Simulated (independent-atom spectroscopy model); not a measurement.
Angle-resolved photoemission from 7.7 nm Ga₂O₃ on Si

Simulated: angle-resolved photoelectron peak ratio of a uniform film on a substrate, with effective attenuation lengths from TPP-2M inelastic mean free paths (nominal band gaps) corrected for elastic scattering by the single-scattering albedo, Dirac-Hartree-Slater cross sections, magic-angle geometry in the dipole approximation. Angles are from the surface normal. Film Ga₂O₃ (5.5 g/cm³) on Si (2.33 g/cm³), photon energy 9251.7 eV, peaks Ga 2s (film) and Si 1s (substrate).

Attenuation lengths: 9.94 nm for the film peak in the film, 9.34 nm for the substrate peak in the film and 12.1 nm in the substrate.

The ratio is R = R∞·[1 − exp(−d/(L_f cos θ))]/exp(−d/(L_s cos θ)), with L_f and L_s the first two lengths and R∞ = 0.6984 the ratio of the bulk signals, which holds the third.

```
emission angle (°)  film/substrate ratio
                 0                 0.858
                10                 0.878
                20                 0.943
                30                  1.07
                40                  1.30
                45                  1.49
                50                  1.76
                55                  2.18
```
